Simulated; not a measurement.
## Sn2TeAs2 and its competing phases

Computed with DFT PBE, scalar-relativistic, plane waves, PAW. All cells share a 420 eV cutoff and Γ-centred k meshes spaced at most about 0.3 Å⁻¹ (about 0.25 or finer for metals, 2π included). No spin polarisation.

The zero of energy is the elements' standard structures at the same level; no fitted shifts are applied. The references include grey tin.

These are static total energies at zero pressure. Spin–orbit coupling, which can matter for Te, is left out. In Sn4As3 R-3m an odd number of electrons in the primitive cell allows no gap without spin; a larger cell or a magnetic state could open one. The reference forms of As and Te are held partly by dispersion forces, which this level lacks.

The competitors are the elements and 10 reference phases of this chemical system (from databases or known types, among them Sn3As, Sn3As4, Sn3Te, Sn4As3, SnAs, SnTe, SnTe3, Te3As2), relaxed at the same level; other known phases may be missing.

The candidate was reached from: BaAs2Pd2 type (P4/mmm).

Space group P4/mmm (No. 123). a = 4.026 Å, b = 4.026 Å, c = 8.153 Å, α = 90.00°, β = 90.00°, γ = 90.00°
```
atom  site  symmetry       x       y       z
  Sn    2h       4mm  0.5000  0.5000  0.7826
  Te    1a     4/mmm  0.0000  0.0000  0.0000
  As    2e      mmm. 0.5000  0.0000  0.5000
```

The lowest competing mixture at this composition:

| phase | space group | source | share of atoms | ΔE_f (eV/atom) |
| --- | --- | --- | --- | --- |
| As | - | element | 0.2500 | -0.0010 |
| Sn4As3 | R-3m (No. 166) | COD | 0.3500 | -0.074 |
| SnTe | Fm-3m (No. 225) | Materials Project | 0.4000 | -0.288 |

The lowest database cell of As (-0.0010) lies slightly below the reference, hence the non-zero entry.

Task: What are the hull's energy here, the candidate's formation energy and its margin?

Result: The hull lies at -0.141 eV/atom, the weighted sum of the last column. The candidate has 0.040 eV/atom, which is 181 meV/atom above it (182 meV/atom from unrounded values). The candidate matches no cell in the subsets of the Crystallography Open Database and the Materials Project at hand. It is metastable at best. Whether it is a true minimum wasn't tested by phonons.
